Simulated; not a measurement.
PmIn₃:
```
PmIn3
1.0
    4.69505     0.00000     0.00000
    0.00000     4.69505     0.00000
    0.00000     0.00000     4.69505
Pm In
1 3
Direct
  0.00000   0.00000   0.00000
  0.00000   0.50000   0.50000
  0.50000   0.00000   0.50000
  0.50000   0.50000   0.00000
```
The run started spin-polarised and ended ferromagnetic.

Relaxed with r²SCAN.

Map the electron localisation function on the plane through (0.000, 0.000, 0.000) spanned by u = [1, 1, 0] and v = [1, 0, 1] in lattice vectors, from DFT-r²SCAN with PAW potentials.

x is the fraction of u, y of v (the angle between them is 60°; rows are the nearest grid lines); atoms in the plane: Pm at (0.00, 0.00), In at (0.50, 0.50), In at (0.00, 0.50), In at (0.50, 0.00).
```
y \ x   0.000  0.0909  0.182  0.273  0.364  0.455  0.545  0.636  0.727  0.818  0.909   1.00
------  -----  ------  -----  -----  -----  -----  -----  -----  -----  -----  -----  -----
1.00    0.002   0.432  0.260  0.295  0.276  0.003  0.003  0.276  0.295  0.260  0.432  0.002
0.909   0.432   0.432  0.591  0.114  0.315  0.264  0.077  0.263  0.324  0.112  0.591  0.432
0.848   0.528   0.742  0.372  0.100  0.371  0.238  0.273  0.259  0.317  0.298  0.114  0.528
0.758   0.138   0.104  0.102  0.216  0.381  0.390  0.321  0.282  0.356  0.382  0.348  0.138
0.697   0.320   0.241  0.188  0.336  0.260  0.244  0.326  0.304  0.325  0.256  0.245  0.320
0.606   0.216   0.248  0.404  0.304  0.270  0.145  0.273  0.281  0.311  0.234  0.187  0.216
0.545   0.003   0.263  0.333  0.324  0.264  0.003  0.077  0.226  0.343  0.227  0.077  0.003
0.455   0.003   0.077  0.227  0.343  0.226  0.077  0.003  0.264  0.324  0.333  0.263  0.003
0.394   0.216   0.187  0.234  0.311  0.281  0.273  0.145  0.270  0.304  0.404  0.248  0.216
0.303   0.320   0.245  0.256  0.325  0.304  0.326  0.244  0.260  0.336  0.188  0.241  0.320
0.242   0.138   0.348  0.382  0.356  0.282  0.321  0.390  0.381  0.216  0.102  0.104  0.138
0.152   0.528   0.114  0.298  0.317  0.259  0.273  0.238  0.371  0.100  0.372  0.742  0.528
0.0909  0.432   0.591  0.112  0.324  0.263  0.077  0.264  0.315  0.114  0.591  0.432  0.432
0.000   0.002   0.432  0.260  0.295  0.276  0.003  0.003  0.276  0.295  0.260  0.432  0.002
```

The density is the valence pseudo-density with augmentation charge, so density and ELF within about 1 Å of a nucleus are not all-electron values.

Space group Pm-3m (Cu3Au type). The workflow started from a Materials Project entry (that database holds measured and hypothetical structures alike); the Crystallography Open Database copy checked does not list it. With Pm and In taken as one species the cell has the higher symmetry Fm-3m, so it may be an ordered model of a mixed-site phase. Whether it is the stable phase at ambient conditions was not checked. The cell keeps a stress of up to 0.2 GPa. The r²SCAN relaxation kept the symmetry of its start; its stability against distortions is not shown here. The final state is ferromagnetic, the only order run, not a proven ground state. The cell computed holds one magnetic atom, so no antiferromagnetic order was within reach. The 4f shell is in the valence, and the state reached may lie above the lowest one. The 4f occupation reached breaks the diagonal mirror planes of Pm-3m, so near Pm the map is not symmetric under exchange of x and y. Other orbital occupations within this spin state were not tried. No Hubbard U is applied. Spin–orbit coupling is left out wherever it is not named.

Potentials: the later of the program's two PAW sets.
